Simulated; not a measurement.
# TiCdO3 (space group R-3), frozen-phonon scan

TiCdO3 (space group R-3)

```
CELL_PARAMETERS angstrom
      2.59070     1.49574     4.86991
     -2.59070     1.49574     4.86991
      0.00000    -2.99149     4.86991
ATOMIC_POSITIONS crystal
  Ti 0.85043 0.85043 0.85043
  Ti 0.14957 0.14957 0.14957
  Cd 0.63673 0.63673 0.63673
  Cd 0.36327 0.36327 0.36327
  O  0.80193 0.43820 0.03650
  O  0.19807 0.56180 0.96350
  O  0.03650 0.80193 0.43820
  O  0.96350 0.19807 0.56180
  O  0.43820 0.03650 0.80193
  O  0.56180 0.96350 0.19807
```

The atoms are displaced by Q × the pattern below (from a DFPT mode at Γ, largest move 1; Q in Å), at fixed cell. It is one choice among 2 degenerate patterns.

| atom | x | y | z |
|---|---|---|---|
| Ti1 | -0.119 | 0.090 | 0.000 |
| Ti2 | 0.119 | -0.090 | 0.000 |
| Cd3 | -0.026 | -0.078 | 0.000 |
| Cd4 | 0.026 | 0.078 | 0.000 |
| O5 | -0.228 | -0.686 | 0.692 |
| O6 | 0.228 | 0.686 | -0.692 |
| O7 | -0.069 | -0.212 | -0.159 |
| O8 | 0.069 | 0.212 | 0.159 |
| O9 | 0.261 | -0.586 | -0.533 |
| O10 | -0.261 | 0.586 | 0.533 |

The numbers are results of LDA (plane waves to 420 eV, PAW, scalar-relativistic), not measurements. k mesh 8×8×8 (Γ-centred), Fermi-Dirac smearing 0.05 eV. Energies are smeared free energies. Stress and pressure are positive under compression. TiCdO3 is run without spin polarisation. TiCdO3 was relaxed with its symmetry unable to fall. The zero of ΔE is the undisplaced structure.

```json
[
 {"Q (Å)": "-0.280", "ΔE (meV/cell)": "580", "−dE/dQ from forces (eV/Å)": "4.489", "P (GPa)": "0.28"},
 {"Q (Å)": "-0.233", "ΔE (meV/cell)": "392", "−dE/dQ from forces (eV/Å)": "3.584", "P (GPa)": "0.16"},
 {"Q (Å)": "-0.187", "ΔE (meV/cell)": "244", "−dE/dQ from forces (eV/Å)": "2.750", "P (GPa)": "0.08"},
 {"Q (Å)": "-0.140", "ΔE (meV/cell)": "134", "−dE/dQ from forces (eV/Å)": "1.983", "P (GPa)": "0.03"},
 {"Q (Å)": "-0.093", "ΔE (meV/cell)": "58", "−dE/dQ from forces (eV/Å)": "1.274", "P (GPa)": "0.01"},
 {"Q (Å)": "-0.047", "ΔE (meV/cell)": "14", "−dE/dQ from forces (eV/Å)": "0.616", "P (GPa)": "0.00"},
 {"Q (Å)": "0.000", "ΔE (meV/cell)": "0", "−dE/dQ from forces (eV/Å)": "0.000", "P (GPa)": "0.00"},
 {"Q (Å)": "0.047", "ΔE (meV/cell)": "14", "−dE/dQ from forces (eV/Å)": "-0.585", "P (GPa)": "0.00"},
 {"Q (Å)": "0.093", "ΔE (meV/cell)": "54", "−dE/dQ from forces (eV/Å)": "-1.148", "P (GPa)": "0.00"},
 {"Q (Å)": "0.140", "ΔE (meV/cell)": "121", "−dE/dQ from forces (eV/Å)": "-1.699", "P (GPa)": "-0.02"},
 {"Q (Å)": "0.187", "ΔE (meV/cell)": "213", "−dE/dQ from forces (eV/Å)": "-2.244", "P (GPa)": "-0.04"},
 {"Q (Å)": "0.233", "ΔE (meV/cell)": "330", "−dE/dQ from forces (eV/Å)": "-2.792", "P (GPa)": "-0.07"},
 {"Q (Å)": "0.280", "ΔE (meV/cell)": "473", "−dE/dQ from forces (eV/Å)": "-3.347", "P (GPa)": "-0.11"}
]
```

Key numbers:

```
Item                                                                                                                 Result
-----------------------------------------------------------  --------------------------------------------------------------
Energy at Q = 0.280 Å                                                                                          473 meV/cell
Space group of the distorted cell                                                             P-1 (No. 2), lowered from R-3
Symmetry of the curve                                                   not even: the negative side lies higher at ±0.280 Å
Shape of the curve                                           a single well with its minimum at or next to zero displacement
Harmonic wavenumber from the curvature (finite differences)                                                        241 cm⁻¹
Wavenumber by perturbation theory (DFPT, on another k mesh)                                                        241 cm⁻¹
```

(A displaced cell: forces are minus the slopes of the energy, force constants its curvatures, and phonons follow from these.)
